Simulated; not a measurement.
PdI₂:
Space group Pnnm (No. 58); a = 7.7876 Å, b = 8.2051 Å, c = 3.8928 Å, α = 90.00°, β = 90.00°, γ = 90.00°

```json
[
 {"atom": "Pd", "site": "2a", "symmetry": "..2/m", "x": "0.0000", "y": "0.0000", "z": "0.0000"},
 {"atom": "I", "site": "4g", "symmetry": "..m", "x": "0.3355", "y": "0.3499", "z": "0.0000"}
]
```

Relaxed with PBE.

### Question
Which orbitals make up the states near the band edges in DFT-PBE with PAW potentials?

### Answer
Top 1 eV of the valence band: Pd 4d 51 %, I 5p 48 %. Bottom 1 eV of the conduction band: I 5p 63 %, Pd 4d 33 %. Projections are on Löwdin-orthogonalised atomic valence shells; empty p or d shells of many metals are not among them.

### Question
Tabulate the density of states.

### Answer
States/eV per cell of 6 atoms, in 0.25 eV bins, energy from the valence-band maximum.

```
E (eV)  total  I 5p  Pd 4d  I 5s
------  -----  ----  -----  ----
-7.85    0.00  0.00   0.00  0.00
-7.60    0.00  0.00   0.00  0.00
-7.35    0.00  0.00   0.00  0.00
-7.10    0.00  0.00   0.00  0.00
-6.85    0.00  0.00   0.00  0.00
-6.60    0.00  0.00   0.00  0.00
-6.35    0.00  0.00   0.00  0.00
-6.10    0.00  0.00   0.00  0.00
-5.85    0.00  0.00   0.00  0.00
-5.60    0.00  0.00   0.00  0.00
-5.35    0.00  0.00   0.00  0.00
-5.10    0.00  0.00   0.00  0.00
-4.85    0.26  0.21   0.04  0.00
-4.60    6.09  4.39   1.41  0.10
-4.35    6.38  4.27   1.81  0.13
-4.10   12.21  5.55   6.41  0.13
-3.85    4.41  2.62   1.63  0.10
-3.60    6.32  4.03   2.08  0.10
-3.35    3.27  2.31   0.85  0.04
-3.10    5.67  4.26   1.22  0.08
-2.85    8.43  4.56   3.75  0.04
-2.60   10.75  6.21   4.43  0.03
-2.35   11.86  6.88   4.81  0.05
-2.10    4.49  1.75   2.65  0.03
-1.85    9.14  3.57   5.43  0.02
-1.60   12.70  4.48   8.07  0.01
-1.35    9.74  3.73   5.86  0.01
-1.10    7.82  5.95   1.78  0.01
-0.85   15.90  6.32   9.26  0.07
-0.60    9.83  4.55   5.07  0.03
-0.35   10.71  5.76   4.81  0.01
-0.10    4.02  2.35   1.65  0.00
0.15     0.00  0.00   0.00  0.00
0.40     0.00  0.00   0.00  0.00
0.65     0.00  0.00   0.00  0.00
0.90     5.66  3.44   1.98  0.13
1.15     5.75  3.53   1.95  0.14
1.40     3.42  2.23   1.08  0.05
1.65     1.17  0.81   0.34  0.00
1.90     0.00  0.00   0.00  0.00
2.15     0.00  0.00   0.00  0.00
2.40     0.00  0.00   0.00  0.00
2.65     0.00  0.00   0.00  0.00
2.90     0.00  0.00   0.00  0.00
3.15     0.00  0.00   0.00  0.00
3.40     0.00  0.00   0.00  0.00
3.65     0.00  0.00   0.00  0.00
3.90     0.01  0.00   0.00  0.00
4.15     0.74  0.03   0.01  0.00
4.40     3.30  0.16   0.02  0.00
4.65     2.85  0.11   0.02  0.00
4.90     5.68  0.15   0.03  0.00
5.15     6.44  0.14   0.02  0.00
5.40     4.89  0.08   0.01  0.00
5.65     4.90  0.08   0.01  0.00
```

The workflow started from a Materials Project entry (that database holds measured and hypothetical structures alike); the Crystallography Open Database copy checked does not list it. COD files the formula under space group No. 14. Whether it is the stable phase at ambient conditions was not checked. Symmetry was held in the PBE relaxation; its stability against distortions is not shown here. No spin polarisation was allowed. A crystal of weakly bound chains computed without a dispersion correction: the cell and the soft elastic constants depend strongly on that. Scalar-relativistic: spin–orbit coupling is off unless named, which matters more the heavier the elements.

Potentials: the later of the program's two PAW sets.
